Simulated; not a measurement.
## Screening candidate structures of NiMoIrPdW

Theory: DFT PBE, scalar-relativistic, plane waves, PAW. The screen uses 420 eV, coarse Γ-centred meshes (up to 0.6 Å⁻¹ on the start cell), Gaussian smearing of 0.2 eV, tolerances of 0.08 eV/Å and 0.8 GPa and 16 steps at most, with the symmetry of each start kept. Magnetic atoms start with parallel moments. Energies are free energies per atom, good to about 0.1 eV/atom between metallic cells, end volumes are rough, and groups of ends are read at 0.1 Å.

The candidates are random cells on Wyckoff sites, with guessed sizes. Not shown: 4 further candidates, unfinished, in doubt or set aside.

```
 #              made from                             sites  V start (Å³/atom)
 1   random sites (P-6m2)  Ni 1b; Mo 1f; Pd 1c; Ir 1d; W 1a               17.6
 2    random sites (P3m1)  Ni 1a; Mo 1c; Pd 1c; Ir 1b; W 1b               15.3
 3    random sites (P3m1)  Ni 1a; Mo 1c; Pd 1b; Ir 1b; W 1c               15.3
 4    random sites (Pmmm)  Ni 1d; Mo 1g; Pd 1a; Ir 1e; W 1f               15.4
 5   random sites (P-6m2)  Ni 1b; Mo 1f; Pd 1a; Ir 1c; W 1e               18.2
 6    random sites (P3m1)  Ni 1a; Mo 1c; Pd 1c; Ir 1a; W 1c               15.8
 7     random sites (P-1)  Ni 1e; Mo 1c; Pd 1d; Ir 1b; W 1a               15.5
 8   random sites (P-6m2)  Ni 1a; Mo 1b; Pd 1d; Ir 1f; W 1e               16.0
 9     random sites (P-1)  Ni 1d; Mo 1a; Pd 1b; Ir 1f; W 1h               18.4
10    random sites (Pmmm)  Ni 1b; Mo 1g; Pd 1a; Ir 1d; W 1e               14.4
11   random sites (P-6m2)  Ni 1e; Mo 1a; Pd 1f; Ir 1c; W 1b               17.6
12      random sites (P1)  Ni 1a; Mo 1a; Pd 1a; Ir 1a; W 1a               15.7
13  random sites (P4/nmm)  Ni 2c; Mo 2c; Pd 2a; Ir 2c; W 2b               18.4
14   random sites (P-6m2)  Ni 1b; Mo 1c; Pd 1d; Ir 1f; W 1e               15.3
15    random sites (P2/m)  Ni 1g; Mo 1a; Pd 1b; Ir 1h; W 1f               17.2
16   random sites (P-6m2)  Ni 1e; Mo 1f; Pd 1b; Ir 1d; W 1c               15.7
17    random sites (P3m1)  Ni 1b; Mo 1c; Pd 1b; Ir 1a; W 1a               15.8
18    random sites (Pmm2)  Ni 1b; Mo 1b; Pd 1a; Ir 1b; W 1c               17.5
19    random sites (Pmma)  Ni 2b; Mo 2d; Pd 2e; Ir 2f; W 2e               16.1
```

Task: What does the screen give?

Result: The lowest end, though stopped early, has space group P3m1 (No. 156) and 15.8 Å³/atom; only candidate 3 reaches it. The lowest start before relaxing, candidate 2, ends close behind. 1 other end lies within 0.1 eV/atom of it, so the top isn't resolved yet.

| # | E start (eV/atom) | E end (eV/atom) | end group | V end (Å³/atom) | finished | same end as |
| --- | --- | --- | --- | --- | --- | --- |
| 3 | 2.62 | 0.00 | P3m1 | 15.8 | stopped early | - |
| 2 | 0.63 | 0.09 | P3m1 | 16.0 | yes | - |
| 12 | 9.70 | 0.12 | P1 | 15.2 | stopped early | - |
| 6 | 4.93 | 0.15 | P3m1 | 14.8 | stopped early | - |
| 17 | 1.09 | 0.16 | P3m1 | 15.9 | yes | - |
| 13 | 2.08 | 0.45 | P4/nmm | 16.2 | stopped early | - |
| 18 | 4.16 | 0.49 | Pmm2 | 17.0 | yes | - |
| 8 | 0.67 | 0.57 | P-6m2 | 17.5 | yes | - |
| 19 | 3.43 | 0.62 | Pmma | 18.3 | stopped early | - |
| 16 | 2.46 | 0.66 | P-6m2 | 17.5 | yes | - |
| 11 | 0.68 | 0.67 | P-6m2 | 17.0 | yes | - |
| 1 | 1.00 | 0.72 | P-6m2 | 17.0 | yes | - |
| 14 | 1.15 | 0.72 | P-6m2 | 17.4 | yes | - |
| 5 | 3.43 | 0.75 | P-6m2 | 17.5 | yes | - |
| 7 | 3.23 | 0.87 | P-1 | 19.1 | yes | - |
| 9 | 2.96 | 0.97 | P-1 | 18.7 | stopped early | - |
| 15 | 3.57 | 1.48 | P2/m | 21.4 | yes | - |
| 4 | 3.14 | 1.64 | Pmmm | 21.1 | yes | - |
| 10 | 2.94 | 1.80 | Pmmm | 20.0 | yes | - |

Energies count from the lowest end; groups are read at 0.1 Å. Cells stopped early, at the step cap or the time limit, are upper bounds. Ends are matched loosely, so a merged end can be a slightly distorted copy, and ends listed apart can be strained forms of one structure.

These runs have no spin–orbit coupling, which can matter for Ir and W. The starting moments died out in the four lowest ends; another start or a finer mesh might hold them. The runs shown took about 67 CPU minutes on Intel(R) Xeon(R) Platinum 8488C (Sapphire Rapids), a shared host. Some types were kept out of the candidates beforehand, so the set may lack a known form.
